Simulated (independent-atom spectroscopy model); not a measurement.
## La₂Zn₁₇: photoelectron survey

Material: La₂Zn₁₇, density 7.447 g/cm³ (from a DFT-relaxed cell). Peak areas are calculated for a homogeneous solid (computed cross sections, dipole angular factors, TPP-2M paths, tabulated binding energies of the elements, no chemical shifts). The TPP-2M gap parameter is set to 0, which shortens the paths if the solid is an insulator. Listed are full shells bound by more than 14 eV, with kinetic energy above 150 eV and area above 1 % of the strongest (a doublet is listed only if both partners pass the cuts on binding and kinetic energy, and then whole if its stronger partner passes 1 %); Auger lines and the 2s levels of N, O and F are left out, and shallow levels are bands in real solids.

Input settings:

```yaml
task: "xps"
elements: ["La", "Zn"]
counts: [2, 17]
density: 7.447   # g/cm^3
photon_energy: 1486.7   # eV
source_analyser_angle: 45   # deg
valence_electrons: 222
tpp_gap_parameter: 0.0   # eV
```

Conditions: photon energy 1486.7 eV, 45° between source and analyser.

| binding energy (eV) | assignment | relative intensity |
| --- | --- | --- |
| 88.6 | Zn 3p3/2 | 21.4 |
| 91.4 | Zn 3p1/2 | 11.2 |
| 102.5 | La 4d5/2 | 5.3 |
| 105.3 | La 4d3/2 | 3.7 |
| 139.8 | Zn 3s | 10.9 |
| 196.0 | La 4p3/2 | 3.6 |
| 205.8 | La 4p1/2 | 1.7 |
| 274.7 | La 4s | 1.3 |
| 836.0 | La 3d5/2 | 22.6 |
| 853.0 | La 3d3/2 | 15.4 |
| 1021.8 | Zn 2p3/2 | 100.0 |
| 1044.9 | Zn 2p1/2 | 50.1 |
| 1128.0 | La 3p3/2 | 6.6 |
| 1196.2 | Zn 2s | 21.2 |
| 1209.0 | La 3p1/2 | 2.6 |
